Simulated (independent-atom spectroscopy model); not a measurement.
Simulated ion backscattering from a thin film (Rutherford cross sections with L'Ecuyer screening, mean atomic weights, no energy loss or resonances); ideal resolution, and atoms about as light as the ion give no peak. Conditions: 2 MeV ⁴He ions, scattering angle 160°.

Q: Which composition gives this spectrum?

```tsv
energy (keV)	relative intensity
313	0.10
1836	100.0
```

In this model the signal per atom, relative to the largest, is 0.00201 for the peak at 313, 1.00 for the peak at 1836.

A. Ta₃Be₂
B. TaBe₁₂
C. Ta₂Be₁₇
D. Ta₂Be

A: D. Assignments: 313 Be, 1836 Ta. Intensity over signal per atom gives Be 0.10/0.00201 ≈ 50, Ta 100.0/1.00 ≈ 100, in the ratio 1 : 2.
